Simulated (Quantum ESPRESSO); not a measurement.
Electric field gradients in CdBr$_{2}$ (changed cell)

```
CELL_PARAMETERS angstrom
      2.01112     1.16112     6.49051
     -2.01112     1.16112     6.49051
      0.00000    -2.32224     6.49051
ATOMIC_POSITIONS crystal
  Cd 0.00000 0.00000 0.00000
  Br 0.74896 0.74896 0.74896
  Br 0.25104 0.25104 0.25104
```
The cell was made here from a computed Materials Project entry: Br2 and its equivalents moved by 0.04 Å along (0.00, 0.00, 1.00), space group kept. The parent is CdBr2 in R-3m; whether this form has been observed was not checked. Stability against distortions was not tested.

Principal values are ordered |Vxx| ≤ |Vyy| ≤ |Vzz|, η = (Vxx − Vyy)/Vzz, and C_Q = eQVzz/h is given by its size. Cores are frozen. Against all-electron runs on small test molecules, this scheme's |Vzz| missed by −5 % on Br. Cd had no test against all-electron runs.

Quadrupole moments taken as inputs (sizes, barn, from the tables of PySCF and pymatgen): ⁷⁹Br 0.313.

### Question
What do the calculations give at each independent site (field gradients by a PBE PAW density (pw.x of a modified build of Quantum ESPRESSO, JTH datasets) with the all-electron reconstruction of Petrilli and co-workers, 20 Ha, k-mesh 7×7×7 through Γ)?

### Answer
```json
[
 {"site": "Cd (atom 1)", "site symmetry": "-3m", "Vzz (10²¹ V/m²)": "0.64", "η_Q": "0.00", "∣C_Q∣ (MHz)": "–"},
 {"site": "Br (atoms 2, 3)", "site symmetry": "3m", "Vzz (10²¹ V/m²)": "-3.26", "η_Q": "0.00", "∣C_Q∣ (MHz)": "24.7 (⁷⁹Br)"}
]
```
